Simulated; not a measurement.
## Is this Zr2TiB2 stable against decomposition?

The calculation used DFT PBE, scalar-relativistic, plane waves, PAW. All cells share a 420 eV cutoff and Γ-centred k meshes spaced at most about 0.3 Å⁻¹ (about 0.25 or finer for metals, 2π included). No spin polarisation.

The zero of energy is the elements' standard structures at the same level; no fitted shifts are applied.

These are static total energies at zero pressure.

The competitors are the elements and 11 reference phases of this chemical system (from databases or known types, among them Ti2B, Ti3B, Ti3B4, TiB, TiB2, ZrB, ZrB12, ZrB2), relaxed at the same level; other known phases may be missing.

The candidate was reached from: a relaxed cell, shaken at random and relaxed again.

```
CELL_PARAMETERS angstrom
3.15485 0.00000 0.00000
-1.57742 2.73218 0.00000
0.00000 0.00000 8.53931
ATOMIC_POSITIONS crystal
Zr 0.00000 0.00000 0.79390
Zr 0.00000 0.00000 0.20611
Ti 0.66667 0.33333 0.50000
B 0.33333 0.66667 0.00000
B 0.66667 0.33333 0.00000
```

The lowest competing mixture at this composition:

```json
{"phase": "Zr", "space group": "-", "source": "element", "share of atoms": "0.3333", "ΔE_f (eV/atom)": "-0.0009"}
{"phase": "Ti3B4", "space group": "Immm (No. 71)", "source": "Materials Project", "share of atoms": "0.4667", "ΔE_f (eV/atom)": "-0.942"}
{"phase": "ZrB2", "space group": "P6/mmm (No. 191)", "source": "Materials Project", "share of atoms": "0.2000", "ΔE_f (eV/atom)": "-1.019"}
```

The lowest database cell of Zr (-0.0009) lies slightly below the reference, hence the non-zero entry.

Problem. What are the hull's energy here, the candidate's formation energy and its margin?

Solution. The hull lies at -0.644 eV/atom, the weighted sum of the last column. The candidate has -0.538 eV/atom, which is 106 meV/atom above it. The candidate matches no cell in the subsets of the Crystallography Open Database and the Materials Project at hand. It is metastable at best. Whether it is a true minimum wasn't tested by phonons. It holds B–B nets (shortest 1.82 Å).
